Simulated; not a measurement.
Input:

Input:
```yaml
crystal:
  lattice:
    - [9.305851799, 0.0, 0.0]
    - [0.0, 7.5936833298, 0.0]
    - [-2.2701500044, 0.0, 6.6458095452]
  atoms:
    - { symbol: La, position: [0.4895274742, 0.8748284308, 0.2670954174] }
    - { symbol: La, position: [0.5104725258, 0.1251715692, 0.7329045826] }
    - { symbol: La, position: [0.5104725258, 0.3748284308, 0.2329045826] }
    - { symbol: La, position: [0.4895274742, 0.6251715692, 0.7670954174] }
    - { symbol: La, position: [0.8895438401, 0.3433802021, 0.0945971512] }
    - { symbol: La, position: [0.1104561599, 0.6566197979, 0.9054028488] }
    - { symbol: La, position: [0.1104561599, 0.8433802021, 0.4054028488] }
    - { symbol: La, position: [0.8895438401, 0.1566197979, 0.5945971512] }
    - { symbol: Si, position: [0.7990523046, 0.9246542652, 0.0420879224] }
    - { symbol: Si, position: [0.2009476954, 0.0753457348, 0.9579120776] }
    - { symbol: Si, position: [0.2009476954, 0.4246542652, 0.4579120776] }
    - { symbol: Si, position: [0.7990523046, 0.5753457348, 0.5420879224] }
    - { symbol: O, position: [0.6119914592, 0.1267340889, 0.4529879482] }
    - { symbol: O, position: [0.3880085408, 0.8732659111, 0.5470120518] }
    - { symbol: O, position: [0.3880085408, 0.6267340889, 0.0470120518] }
    - { symbol: O, position: [0.6119914592, 0.3732659111, 0.9529879482] }
    - { symbol: O, position: [0.9088399392, 0.7590435895, 0.052901915] }
    - { symbol: O, position: [0.0911600608, 0.2409564105, 0.947098085] }
    - { symbol: O, position: [0.0911600608, 0.2590435895, 0.447098085] }
    - { symbol: O, position: [0.9088399392, 0.7409564105, 0.552901915] }
    - { symbol: O, position: [0.6207486509, 0.8687602105, 0.9945568992] }
    - { symbol: O, position: [0.3792513491, 0.1312397895, 0.0054431008] }
    - { symbol: O, position: [0.3792513491, 0.3687602105, 0.5054431008] }
    - { symbol: O, position: [0.6207486509, 0.6312397895, 0.4945568992] }
    - { symbol: O, position: [0.7915597007, 0.4273852192, 0.3674132365] }
    - { symbol: O, position: [0.2084402993, 0.5726147808, 0.6325867635] }
    - { symbol: O, position: [0.2084402993, 0.9273852192, 0.1325867635] }
    - { symbol: O, position: [0.7915597007, 0.0726147808, 0.8674132365] }
    - { symbol: O, position: [0.8657912253, 0.4627943515, 0.7515082357] }
    - { symbol: O, position: [0.1342087747, 0.5372056485, 0.2484917643] }
    - { symbol: O, position: [0.1342087747, 0.9627943515, 0.7484917643] }
    - { symbol: O, position: [0.8657912253, 0.0372056485, 0.2515082357] }
kpoints:
  mp_grid: { grid: [3, 4, 4] }
hamiltonian:
  xc: r2scan
  pseudopotentials: { kind: paw }
scf:
  occupations: { method: gaussian, width: 0.01 }
relax:
  f_tol: 0.01
  max_steps: 60
  cell: { stress_tol: 0.015 }
output: { eigenvalues: true }
```

Output (shortened):

```
Pseudopotential: La, paw, valence charge 11
Pseudopotential: Si, paw, valence charge 4
Pseudopotential: O, paw, valence charge 6
Functional definition: r2SCAN
Crystal: 32 atoms, lattice volume = 469.631 Å³
Basis set: ecut = 500 eV, 11915 PW (Γ), exchange–correlation on 288×240×216 points (64 copies of the dense FFT grid, shifted against one another)
Bands: 144, of which v1, the nominal top of the filled ones, is band 112 counted from 1 (111 counted from 0)
Symmetry: 4 space group operations
Space group: P21/c (ITA 14), of the structure as read, at distance tolerance 7.8e-5 Å
k-points: 21 of 48
SCF 1 converged in 10 iterations: F = -64108.660524 eV  dr2 = 8.62e-9
relax step   1: F+E_penalty+E_count = -64108.66052378 eV  Δ(F+E_penalty+E_count) = +0.000e0 eV  max|allowed force component| = 3.817e-3 eV/Å  Δτ_max = 0.0000 Å  P = -0.012 GPa  Ω = 469.631 Å³  (10 SCF iters, dr2 threshold 1.00e-7 eV, accepted)
Crystal: 32 atoms, lattice volume = 469.494 Å³
Basis set: ecut = 500 eV, 11907 PW (Γ), exchange–correlation on 288×240×216 points (64 copies of the dense FFT grid, shifted against one another)
SCF 2 converged in 8 iterations: F = -64108.660391 eV  dr2 = 1.21e-10
relax step   2: F+E_penalty+E_count = -64108.66039061 eV  Δ(F+E_penalty+E_count) = +1.332e-4 eV  max|allowed force component| = 8.737e-3 eV/Å  Δτ_max = 0.0033 Å  P = +0.017 GPa  Ω = 469.494 Å³  energy of the carried Pulay correction = +5.776e-5 eV  (8 SCF …
Crystal: 32 atoms, lattice volume = 469.588 Å³
Basis set: ecut = 500 eV, 11911 PW (Γ), exchange–correlation on 288×240×216 points (64 copies of the dense FFT grid, shifted against one another)
SCF 3 converged in 9 iterations: F = -64108.660574 eV  dr2 = 1.71e-11
relax step   3: F+E_penalty+E_count = -64108.66057420 eV  Δ(F+E_penalty+E_count) = -5.042e-5 eV  max|allowed force component| = 1.771e-3 eV/Å  Δτ_max = 0.0010 Å  P = -0.001 GPa  Ω = 469.588 Å³  energy of the carried Pulay correction = +1.794e-5 eV  (9 SCF iters, accepted)
Crystal: 32 atoms, lattice volume = 469.588 Å³
SCF 4 converged in 5 iterations: F = -64108.660553 eV  dr2 = 3.16e-12
relax step   4: F+E_penalty+E_count = -64108.66055307 eV  Δ(F+E_penalty+E_count) = +2.113e-5 eV  max|allowed force component| = 1.771e-3 eV/Å  Δτ_max = 0.0000 Å  P = -0.001 GPa  Ω = 469.588 Å³  stress off target by 7.46e-3 GPa  SCF on the basis re-selected at …
SCF converged after 5 iterations
Stability not checked: this state was not tested for a lower state beside it, because too few of the mixer's solves of this state at the end of the SCF gave a …
Free energy (F): -64108.660553 eV
Harris-Foulkes:  -64108.660553 eV  (|F-HF|=0.00e0)
Internal energy: -64108.660553 eV  (E = F + TS)
E sigma→0 (E₀):  -64108.660553 eV
Fermi energy:    10.187074 eV
--- Per-component energies (eV) ---
  E_band       = -416.972106
  E_kinetic    = 5280.953148
  E_local      = -10061.973510  (includes V_loc(G=0)·N_el)
  E_nonlocal   = 1798.186489
  E_hartree    = 3627.315793
  E_xc         = -2757.874551
  E_vxc        = -3637.692620  (∫ρ·V_xc dr)
  E_paw        = -48788.762168  (= ΣΔE_a)
  E_vpaw       = -1265.570164  (= ΣTr[D̂ρ^β])
  E_aug_tail   = 0.020652  (compensation charges beyond the density's cutoff)
  E_vtau       = 214.472259  (kinetic-family band-sum trace: ∫τ·v_τ [+ j·A + Jᵃ·Aᵃ] dr)
  E_ewald      = -13206.129955
  E_core_change = -0.396451  (= ΣΔE_core)
  E_smearing   =  0.000000  (= −TS)
  E_closure    =  0.000000  (closes the sum)
  Σ components = -64108.660553   (vs F -64108.660553, Δ=0.00e0)
--- Forces (eV/Å), atoms counted from 1 ---
  atom   1  La    -0.00032583     0.00023084    -0.00081508
  atom   2  La     0.00032583    -0.00023084     0.00081508
  atom   3  La     0.00032583     0.00023084     0.00081508
  atom   4  La    -0.00032583    -0.00023084    -0.00081508
  atom   5  La    -0.00028854    -0.00029886     0.00005627
  atom   6  La     0.00028854     0.00029886    -0.00005627
  atom   7  La     0.00028854    -0.00029886    -0.00005627
  atom   8  La    -0.00028854     0.00029886     0.00005627
  atom   9  Si     0.00177129    -0.00117433     0.00077356
  atom  10  Si    -0.00177129     0.00117433    -0.00077356
  atom  11  Si    -0.00177129    -0.00117433    -0.00077356
  atom  12  Si     0.00177129     0.00117433     0.00077356
  atom  13  O     -0.00019290     0.00051829     0.00096599
  atom  14  O      0.00019290    -0.00051829    -0.00096599
  atom  15  O      0.00019290     0.00051829    -0.00096599
  atom  16  O     -0.00019290    -0.00051829     0.00096599
  atom  17  O     -0.00177040     0.00074881    -0.00059897
  atom  18  O      0.00177040    -0.00074881     0.00059897
  atom  19  O      0.00177040     0.00074881     0.00059897
  atom  20  O     -0.00177040    -0.00074881    -0.00059897
  atom  21  O      0.00143171     0.00070808    -0.00002136
  atom  22  O     -0.00143171    -0.00070808     0.00002136
  atom  23  O     -0.00143171     0.00070808     0.00002136
  atom  24  O      0.00143171    -0.00070808    -0.00002136
  atom  25  O      0.00004752     0.00013498    -0.00009704
  atom  26  O     -0.00004752    -0.00013498     0.00009704
  atom  27  O     -0.00004752     0.00013498     0.00009704
  atom  28  O      0.00004752    -0.00013498    -0.00009704
  atom  29  O     -0.00111478    -0.00068383    -0.00107143
  atom  30  O      0.00111478     0.00068383     0.00107143
  atom  31  O      0.00111478    -0.00068383     0.00107143
  atom  32  O     -0.00111478     0.00068383    -0.00107143
  max |Σ_I F_I| component: 2.17e-19 eV/Å
--- Stress (GPa, compression-positive) ---
       -0.007457       0.000000      -0.000049
        0.000000       0.002337       0.000000
       -0.000047       0.000000       0.001338
  P = ⅓ Tr σ = -0.0013 GPa (-0.013 kbar)
--- Band table (eV; the first three rows and the last of 21) ---
  k-point 0: bands = ["-23.1830", "-23.1098", "-23.0730", "-23.0323", "-22.9375", "-22.8104", "-22.7922", "-22.7807", "-11.8851", "-11.8235", "-11.6449", "-11.5957", "-10.8752", "-10.7885", "-10.7310", "-10.6328", "-10.6068", "-10.4387", "-10.4218", …
  k-point 1: bands = ["-23.1672", "-23.0985", "-23.0895", "-23.0436", "-22.9207", "-22.8342", "-22.7856", "-22.7808", "-11.8996", "-11.8196", "-11.6768", "-11.6765", "-10.8492", "-10.6968", "-10.6564", "-10.6201", "-10.5737", "-10.4630", "-10.4436", …
  k-point 2: bands = ["-23.1287", "-23.1287", "-23.0711", "-23.0711", "-22.8791", "-22.8791", "-22.7817", "-22.7817", "-11.8642", "-11.8642", "-11.7287", "-11.7287", "-10.7378", "-10.7378", "-10.5881", "-10.5881", "-10.5370", "-10.5370", "-10.3544", …
  k-point 20: bands = ["-23.1418", "-23.1418", "-23.0576", "-23.0576", "-22.8661", "-22.8661", "-22.7954", "-22.7954", "-11.8359", "-11.8359", "-11.7329", "-11.7329", "-10.7288", "-10.7288", "-10.6520", "-10.6520", "-10.5165", "-10.5165", "-10.3458", …
--- Relaxed structure (3 steps of the walk, 2 accepted, 1 SCFs on fresh bases) ---
  F+E_penalty+E_count = -64108.66055307 eV   max|allowed force component| = 1.771e-3 eV/Å   (the final SCF, on the basis selected at the relaxed cell)
  cell:  # Å, volume = 469.5882 Å³
    - [9.305994797469088, 0.0, 4.100180049408815e-5]
    - [0.0, 7.593647272616551, -1.707412612393537e-19]
    - [-2.2701556070916467, -1.5164962156455936e-19, 6.645126576020831]
  atoms:
    - { symbol: La, position: [0.48953058110597736, 0.874950321388394, 0.26708166714322257] }
    - { symbol: La, position: [0.5104694188940226, 0.125049678611606, 0.7329183328567774] }
    - { symbol: La, position: [0.5104694188940228, 0.37495032138839407, 0.2329183328567773] }
    - { symbol: La, position: [0.48953058110597736, 0.6250496786116062, 0.7670816671432226] }
    - { symbol: La, position: [0.8895372552259244, 0.34330343255251244, 0.09464297833764956] }
    - { symbol: La, position: [0.11046274477407537, 0.6566965674474876, 0.9053570216623501] }
    - { symbol: La, position: [0.11046274477407542, 0.8433034325525125, 0.4053570216623504] }
    - { symbol: La, position: [0.8895372552259246, 0.15669656744748758, 0.5946429783376495] }
    - { symbol: Si, position: [0.7990479997338131, 0.9245875006132104, 0.04207928498062541] }
    - { symbol: Si, position: [0.20095200026618687, 0.07541249938678976, 0.9579207150193743] }
    - { symbol: Si, position: [0.20095200026618698, 0.42458750061321027, 0.4579207150193746] }
    - { symbol: Si, position: [0.799047999733813, 0.5754124993867897, 0.5420792849806254] }
    - { symbol: O, position: [0.6119949503354701, 0.1268622082180704, 0.45302391271650294] }
    - { symbol: O, position: [0.3880050496645299, 0.8731377917819296, 0.5469760872834969] }
    - { symbol: O, position: [0.38800504966453, 0.6268622082180706, 0.04697608728349702] }
    - { symbol: O, position: [0.6119949503354701, 0.37313779178192974, 0.9530239127165028] }
    - { symbol: O, position: [0.9088246837342612, 0.758976942374544, 0.05286572835605386] }
    - { symbol: O, position: [0.09117531626573919, 0.24102305762545606, 0.9471342716439459] }
    - { symbol: O, position: [0.09117531626573921, 0.258976942374544, 0.447134271643946] }
    - { symbol: O, position: [0.9088246837342608, 0.7410230576254562, 0.5528657283560537] }
    - { symbol: O, position: [0.6207509518520988, 0.8686785315536373, 0.9945307301281463] }
    - { symbol: O, position: [0.3792490481479012, 0.13132146844636292, 0.005469269871853549] }
    - { symbol: O, position: [0.3792490481479013, 0.3686785315536371, 0.5054692698718535] }
    - { symbol: O, position: [0.6207509518520987, 0.6313214684463629, 0.4945307301281464] }
    - { symbol: O, position: [0.7915374486704334, 0.4274330445579261, 0.36740134409693503] }
    - { symbol: O, position: [0.20846255132956665, 0.572566955442074, 0.6325986559030649] }
    - { symbol: O, position: [0.20846255132956665, 0.9274330445579261, 0.13259865590306497] }
    - { symbol: O, position: [0.7915374486704333, 0.07256695544207402, 0.8674013440969347] }
    - { symbol: O, position: [0.8657679144895014, 0.4628660173325248, 0.7515287033728969] }
    - { symbol: O, position: [0.13423208551049864, 0.5371339826674754, 0.24847129662710318] }
    - { symbol: O, position: [0.13423208551049856, 0.9628660173325249, 0.7484712966271029] }
    - { symbol: O, position: [0.8657679144895014, 0.03713398266747527, 0.2515287033728968] }
```

Cost: about 21 core-minutes (a rough figure) on shared cores.

Space group P2_1/c. The first step of the workflow began from a Materials Project structure, measured or hypothetical; the Crystallography Open Database copy checked does not list it. Whether it is the stable phase at ambient conditions was not checked. Symmetry was held in the r²SCAN relaxation; its stability against distortions is not shown here. Spin–orbit coupling is left out wherever it is not named.

Potentials: the later of the program's two PAW sets.

The program is a plane-wave DFT code.
